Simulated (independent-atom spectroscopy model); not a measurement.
## Ta₃Ni₂₀B₆: ion backscattering

Material: Ta₃Ni₂₀B₆, density 10.244 g/cm³ (from a DFT-relaxed cell). Calculated for a thin film: kinematic factor at the mean atomic weight, Rutherford cross section in the laboratory frame with L'Ecuyer screening, area = atoms × cross section. Energy loss, isotope splitting and nuclear resonances are left out, resolution is ideal, and atoms about as light as the ion give no peak.

Input settings:

```yaml
task: "rbs"
elements: ["Ta", "Ni", "B"]
counts: [3, 20, 6]
density: 10.244   # g/cm^3
ion: "H"
ion_energy: 0.3   # MeV
scattering_angle: 150   # deg
```

Conditions: 0.3 MeV ¹H ions, scattering angle 150°.

| energy (keV) | assignment | relative intensity | kinematic factor | cross section (b/sr) |
| --- | --- | --- | --- | --- |
| 211.7 | B | 0.95 | 0.7055 | 0.407 |
| 281.4 | Ni | 100.0 | 0.9380 | 12.8 |
| 293.8 | Ta | 98.3 | 0.9794 | 83.7 |

Task: How do the shares of the listed intensity compare with the atomic fractions?

Result: Ni: 50.2 % of the intensity, 69.0 % of the atoms; Ta: 49.3 % of the intensity, 10.3 % of the atoms; B: 0.5 % of the intensity, 20.7 % of the atoms. The Rutherford cross section grows roughly as Z².
